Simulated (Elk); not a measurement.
An Elk run on TaRu with settings drawn from a wide range, so not all are converged; totals and levels move with the basis, and no second program has checked them. All numbers below come from DFT, PBE, all-electron APW+lo, Dirac cores, scalar-relativistic bands (Elk 11.2.3 with local patches). Elk's input is in atomic units.

Command: `OMP_NUM_THREADS=1 elk` The run took 25 s on 1 thread of Arm Neoverse N1, on a shared host, peak memory 0.06 GiB.

```
tasks
  0
  110
  115
  195

xctype
  20

rgkmax
  6.5

gmaxvr
  12

lmaxapw
  10

lmaxo
  8

lmaxi
  2

nrmtscf
  1

nempty
  6

epspot
  1e-07

epsengy
  0.0001

maxscl
  100

swidth
  0.001

stype
  0

lradstp
  4

mixtype
  3

hmaxvr
  6

nxlo
  2

tforce
  .true.

sppath
  './'

avec
  5.94116127373 0.00000000000 0.00000000000
  0.00000000000 5.94116127373 0.00000000000
  0.00000000000 0.00000000000 5.94116127373

atoms
  2
  'Ta.in'
  1
  0.500000000000 0.500000000000 0.500000000000   0.000 0.000 0.000
  'Ru.in'
  1
  0.000000000000 0.000000000000 0.000000000000   0.000 0.000 0.000

ngridk
  7 7 7
```

Muffin-tin radii in the species files: Ta 2.37, Ru 2.19 bohr.

The cell comes from COD entry 1537690, which wasn't checked; take it as a given geometry. The listed cell was then made from it by scaling, straining or moving an atom.

Spin polarisation is left out, and whether a magnetic state lies lower isn't shown here.

Spin–orbit coupling is left out, though it moves levels of the heavy atoms by tenths of an eV or more.

Problem. What does the run give?

Solution. It converged; total energy -20157.9296 Ha, charge error 0.0004 e; sphere charges Ta1 70.37, Ru2 41.64 e; gap none; Ta1 core levels 1s 67276.3, 2s 11547.8, 2p1/2 11034.7, 2p3/2 9764.4, 3s 2642.1, 3p1/2 2414.4, 3p3/2 2140.9, 3d3/2 1757.0, 3d5/2 1697.4, 4s 535.3, 4p1/2 441.5, 4p3/2 378.5, 4d3/2 224.5, 4d5/2 212.9 eV below the Fermi level; 19 SCF iterations.
